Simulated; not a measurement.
CuI:
Space group P6₃mc (No. 186); a = b = 4.187 Å, c = 6.898 Å, α = β = 90.00°, γ = 120.00°

```tsv
atom	site	symmetry	x	y	z
Cu	2b	3m.	0.3333	0.6667	0.3737
I	2b	3m.	0.3333	0.6667	0.0013
```

Relaxed at zero pressure with the unnamed program at the PBEsol level (PAW).

Problem. The volume is lowered by 6 % and shape and atoms relax at that volume. What pressure results, and how do the axes share the change?

Solution. 3.6 GPa; a -2.2 %, b -2.2 %, c -1.8 %; the energy rises by 16 meV/atom.

Problem. The gap sampled on the k-mesh is 1.22 eV before. And after?

Solution. 1.40 eV.

Problem. Give the new structure.

Solution. 
Space group P6₃mc (No. 186); a = 4.096 Å, b = 4.096 Å, c = 6.776 Å, α = 90.00°, β = 90.00°, γ = 120.00°

```
atom  site  symmetry       x       y       z
----  ----  --------  ------  ------  ------
Cu      2b       3m.  0.3333  0.6667  0.3731
I       2b       3m.  0.3333  0.6667  0.0019
```

The phase is kept; no other phase was compared at this pressure.

Space group P6_3mc (wurtzite). The first step of the workflow began from a Materials Project structure, measured or hypothetical; the Crystallography Open Database files this formula in space group No. 186, but the cells were not matched. It is not the phase usual at ambient conditions (space group No. 216). The cell was relaxed with PBEsol under the symmetry of its start; its stability against distortions is not shown here. The run is not spin-polarised. Spin–orbit coupling is left out wherever it is not named.

Potentials: the later of the program's two PAW sets.
